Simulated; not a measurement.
Data:

ZnS:
```
ZnS
1.0
    0.00000     2.53112     2.53112
    2.53112     0.00000     2.53112
    2.53112     2.53112     0.00000
S Zn
1 1
Direct
  0.00000   0.00000   0.00000
  0.50000   0.50000   0.50000
```

This is the r²SCAN-relaxed structure.

All from r²SCAN (plane waves, PAW), unless another level is named. Predict the Young's modulus.

138 GPa.

Next, the elastic constants (relaxed ions, GPa)?

C11 = 155, C12 = 69.4, C44 = 63.9.

Space group Fm-3m (rock salt). This is a known high-pressure phase of the composition, computed here at zero pressure and temperature. Symmetry was held in the r²SCAN relaxation; its stability against distortions is not shown here.

Potentials: the later of the program's two PAW sets.
